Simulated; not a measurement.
Phonons of a relaxed structure of NbAs by density-functional perturbation theory (low response-accuracy setting, no LO–TO term) at Γ and zone-boundary points with q components 0 or ½ of the primitive reciprocal vectors. The numbers are results of PBE (plane waves to 420 eV, PAW, scalar-relativistic), not measurements. Γ-centred k-mesh 16×16×16, Fermi–Dirac smearing 0.05 eV. The values are rounded to 5 cm⁻¹; in metals and narrow-gap cells they move by 10 % and more with mesh and smearing.

```yaml
crystal:
  lattice:
    - [-1.73679, 1.73679, 5.87433]
    - [1.73679, -1.73679, 5.87433]
    - [1.73679, 1.73679, -5.87433]
  atoms:
    - { symbol: Nb, position: [0.21049, 0.71049, 0.50000] }
    - { symbol: Nb, position: [0.46049, 0.46049, 0.00000] }
    - { symbol: As, position: [0.04227, 0.04227, 0.00000] }
    - { symbol: As, position: [0.79227, 0.29227, 0.50000] }
```

Space group I4₁md (No. 109).

```csv
q,wavenumbers (cm⁻¹; i marks imaginary)
Γ,"0 (×3), 145 (×2), 225, 240, 245 (×2), 260 (×3)"
"N (½, 0, 0)","120, 145, 160, 175, 195, 205, 215, 230, 235, 250, 265, 275"
"X (½, ½, 0)","125 (×2), 145 (×2), 190 (×2), 225 (×2), 260 (×2), 280 (×2)"
"M (½, ½, ½)","75 (×2), 125 (×2), 140 (×2), 250 (×2), 255 (×2), 265 (×2)"
```

No instability shows at these points (nothing beyond 15i cm⁻¹, the threshold used here). Other wavevectors were not sampled, so this does not prove stability.

No spin polarisation in the result.

The first start was generated by placing the elements on the sites of a structure type. A measured structure of NbAs has the same space group, I4₁md (No. 109); the sites were not compared with it.
